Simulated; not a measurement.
The energy that a pulse needs to warm a small volume, and the thermal time constant, scale with heat capacity per volume.

The reference row is sapphire. A cube of 10 nm edge is warmed by 100 K from 300 K, with the heat capacity held at its 300 K value. All rows have a gap.

Methods, by column: C_V, highest phonon, zero-point energy, vibrational entropy: LDA, harmonic phonons over the whole zone; volume per atom: LDA, relaxed cell.

Started from generated or typed cells, with no claim that the phase is known: 6H-CdSe. Runs started from generated or typed cells of the structure named: sapphire. Whether these are the forms stable at ambient conditions was not checked: CdI2 (P-3m1, hP9). Spin–orbit coupling is left out unless named. LDA has no dispersion term, so the spacing of layers, chains or molecules in CdI2 (P-3m1, hP9) can be off by several percent.

The figures follow from the printed values by these rules: share of the Dulong–Petit value = C_V/24.94; C per volume = C_V/(0.6022 V); energy = C per volume × edge³ × ΔT, with 1 nm³ = 10⁻²¹ cm³.

```csv
crystal,C_V at 300 K (J/(K·mol of atoms)),V (Å³/atom),highest phonon (cm⁻¹),zero-point energy (meV/atom),vibrational entropy at 300 K (J/(K·mol of atoms)),share of 3R (%),C per volume (J/(K·cm³)),energy (fJ)
"CdI2 (P-3m1, hP9)",24.6,33.36,150,15,51.4,99,1.225,0.12
CdIn2O4 (spinel),20.2,13.42,601,58,22.5,81,1.375,0.14
6H-CdSe,24.0,27.10,205,24,42.7,96,1.471,0.15
"sapphire (α-Al2O3), reference",15.8,8.32,898,93,10.3,63,3.154,0.32
```

**Question.** In one row the value of «C per volume (J/(K·cm³))» was worked out wrongly and carried along the row. Which row, and what follows once it is corrected?

**Answer.** The row of CdIn2O4 shows 1.375. From its own inputs, heat capacity per volume: 20.2/(0.6022 × 13.42) = 2.500 J/(K·cm³). Carried on: energy: 2.500 × 10³ × 100 × 10⁻⁶ = 0.25 fJ. The other rows agree with the rules.

With the correction: Ranking by heat capacity per volume, lowest first: CdI2 (P-3m1, hP9) (1.225 ± 0.066), 6H-CdSe (1.471 ± 0.079), CdIn2O4 (2.500 ± 0.13), sapphire (3.154 ± 0.17). The ± follows from allowances picked for this note (C_V 2 %, volume per atom 4 %, 3 % for the model), carried to first order and added in quadrature; ≈ joins neighbours closer than their two ± added in quadrature. On this figure 3 of 3 candidates do clearly better than the reference.

Constant-volume harmonic values; C_P is higher, by little in stiff crystals and by several percent in soft ones. Where several phases of a formula are at hand, those over 0.1 eV/atom above the lowest were not drawn (by r²SCAN where it compared them, else by the largest value; a layered or molecular lowest phase counts only with a dispersion term); other phases could lie lower still. Each row is the phase named, which need not be the stable one under ambient conditions. The rows are a sample and no shortlist: familiar crystals first, some related and some not, whatever their agreement with measurement; tables with many equal figures were not kept. Limits of the draw: crystals with a gap; no unfamiliar magnets, and cubic perovskites only if shown or known to be stable. As a rule kept out of such tables: 4f compounds, open-shell compounds run without a Hubbard term, cells found unstable in the tests at hand, cells close to a higher symmetry, and runs set to a pressure or over 12 % in volume from the crystal's fullest run.
